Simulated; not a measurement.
BeGe$_{2}$O:
```
CELL_PARAMETERS angstrom
      1.79884     1.03856     5.64165
     -1.79884     1.03856     5.64165
      0.00000    -2.07712     5.64165
ATOMIC_POSITIONS crystal
  Be 0.97301 0.97301 0.97301
  O  0.87963 0.87963 0.87963
  Ge 0.52313 0.52313 0.52313
  Ge 0.37419 0.37419 0.37419
```

Relaxed with PBEsol. Special points in fractions of this cell's reciprocal vectors: Γ (0.000, 0.000, 0.000); T (0.500, 0.500, 0.500); H2 (0.811, 0.189, 0.500); H0 (0.500, -0.189, 0.189); L (0.500, 0.000, 0.000); S0 (0.345, -0.345, 0.000); S2 (0.655, 0.000, 0.345); F (0.500, 0.000, 0.500).

Question: List the band energies nearest the Fermi level at these points for plane-wave PAW PBEsol.

Answer: In eV from the Fermi level; about four levels below and three above (degenerate sets whole), none deeper than 8.9 eV; points with the same levels are listed once.

```csv
k,below,above
Γ,-5.59 -5.59 -4.82 -2.36,2.61 2.61 3.75 3.75
T,-5.61 -5.58 -5.58 -0.47,2.06 2.06 2.59
H2,-6.11 -3.10 -2.90 -1.98,0.62 2.02 2.82
L,-6.05 -4.18 -3.97 -0.29,0.35 2.08 3.99
S0,-6.15 -3.16 -2.92 -2.05,0.62 2.19 2.88
F,-6.35 -3.57 -2.32 -1.03,0.66 1.77 3.01
```

Space group R3m. The start of the workflow was typed in or built on a structure type; neither database checked (COD, Materials Project) lists it. Its standing as an ambient phase is unchecked. The PBEsol relaxation kept the symmetry of its start; whether a distortion lowers the energy is not shown. The volume moved by 26 % from the start of the relaxation. Spin–orbit coupling is left out wherever it is not named.

Potentials: the earlier of the program's two PAW sets. The files were generated under PBE; for other functionals the program regenerates the frozen cores, and for LDA and PBEsol the local potential too.
